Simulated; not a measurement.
**CmSi3 in the AuCu3-type structure**

Computed with an electronic-structure code (plane waves, PAW, 420 eV cutoff): PBE+U (U_eff = 2 eV on Cm 5f), scalar-relativistic, collinear spin, 8×8×4 k-mesh, Gaussian smearing of 0.05 eV; PAW files: the program's generated set soft_2.

```cif
data_structure
_symmetry_space_group_name_H-M 'P 1'
_symmetry_Int_Tables_number 1
_cell_length_a 4.1424
_cell_length_b 4.1424
_cell_length_c 8.2847
_cell_angle_alpha 90.000
_cell_angle_beta 90.000
_cell_angle_gamma 90.000
_cell_volume 142.16
loop_
_atom_site_label
_atom_site_type_symbol
_atom_site_fract_x
_atom_site_fract_y
_atom_site_fract_z
_atom_site_occupancy
Cm1 Cm 0.00000 0.00000 0.00000 1
Si1 Si 0.00000 0.50000 0.25000 1
Si2 Si 0.50000 0.50000 0.00000 1
Si3 Si 0.50000 0.00000 0.25000 1
Cm2 Cm 0.00000 0.00000 0.50000 1
Si4 Si 0.00000 0.50000 0.75000 1
Si5 Si 0.50000 0.50000 0.50000 1
Si6 Si 0.50000 0.00000 0.75000 1
```

The start was a prototype's sites filled with these elements, not a measured cell.

Magnetic state: antiferromagnetic, site spin moments Cm 6.56, -6.56; Si -0.07, 0.07 μB.

Cell and atoms are those of this level's equilibrium.

Path: Γ–X–M–Γ–R–X | R–M, with Γ = (0.000, 0.000, 0.000), X = (0.000, 0.500, 0.000), M = (0.500, 0.500, 0.000), R = (0.500, 0.500, 1.000) in reciprocal vectors of the calculation's cell.

The run's cell is 2 times the crystal's primitive cell, to hold the magnetic order, so the bands are folded: in its zone M = R, which the primitive cell's zone keeps apart.

**Question.** Is it a metal or an insulator, and if it has a gap, where are the band edges on this path?

**Answer.** A metal: bands cross the Fermi level.

Levels between -5 and 3 eV from the Fermi level at the path's named points (both spins alike):
| point | below E_F (eV) | above E_F (eV) |
| --- | --- | --- |
| Γ | -4.82 -4.11 -4.10 -4.10 -3.92 -3.92 -3.77 -3.60 -3.60 -3.03 -3.03 -2.76 -2.70 -2.70 -0.32 -0.32 | 0.54 0.85 1.13 1.17 1.17 1.19 1.36 1.50 1.50 1.84 2.28 2.43 2.43 2.49 |
| X | -4.79 -3.92 -3.90 -3.90 -3.85 -3.71 -3.68 -3.60 -3.60 -3.03 -2.92 -2.25 -2.23 -0.72 -0.72 -0.46 -0.19 | 0.35 0.89 0.92 1.16 1.91 1.92 2.09 2.15 2.32 2.42 2.90 2.93 2.97 |
| M and R | -3.90 -3.90 -3.78 -3.74 -3.74 -3.72 -3.70 -2.99 -2.99 -2.99 -2.24 -2.24 -0.72 -0.67 | 0.61 0.61 1.09 1.70 1.80 1.80 2.01 2.35 2.74 2.74 2.83 |

Run time: 2.1 min on 2 threads of Arm Neoverse V1 (shared host), peak memory 1.7 GiB.

No spin–orbit coupling, a notable omission for heavy elements. The run wasn't fully tested for a lower electronic state. Site moments are of spin, integrated over atomic spheres.
